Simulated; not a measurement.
ScOF:
Space group P2₁/c (No. 14); a = 5.168 Å, b = 5.146 Å, c = 5.236 Å, α = γ = 90.00°, β = 99.82°

| atom | site | symmetry | x | y | z |
|---|---|---|---|---|---|
| Sc | 4e | 1 | 0.6918 | 0.4725 | 0.2877 |
| O | 4e | 1 | 0.4559 | 0.2462 | 0.4877 |
| F | 4e | 1 | 0.0576 | 0.6727 | 0.3406 |

Relaxed at zero pressure with plane-wave PAW r²SCAN.

Question: The volume is lowered by 6 % and shape and atoms relax at that volume. What pressure results, and how do the axes share the change?

Answer: 10.1 GPa; a -3.0 %, b -1.1 %, c -2.3 %; the energy rises by 21 meV/atom.

Question: The gap sampled on the k-mesh is 5.04 eV before. And after?

Answer: 5.12 eV.

Question: Give the new structure.

Answer: 
Space group P2₁/c (No. 14); a = 5.012 Å, b = 5.091 Å, c = 5.114 Å, α = 90.00°, β = 98.63°, γ = 90.00°

```json
[
 {"atom": "Sc", "site": "4e", "symmetry": "1", "x": "0.6928", "y": "0.4704", "z": "0.2848"},
 {"atom": "O", "site": "4e", "symmetry": "1", "x": "0.4503", "y": "0.2445", "z": "0.4893"},
 {"atom": "F", "site": "4e", "symmetry": "1", "x": "0.0682", "y": "0.6504", "z": "0.3188"}
]
```

The phase is kept; no other phase was compared at this pressure.

Space group P2_1/c. The workflow started from a Materials Project entry (that database holds measured and hypothetical structures alike); the Crystallography Open Database copy checked does not list it. Whether it is the stable phase at ambient conditions was not checked. Symmetry was held in the r²SCAN relaxation; of distortions, only those at the zone centre were tested. No spin polarisation was allowed.

Potentials: the later of the program's two PAW sets.
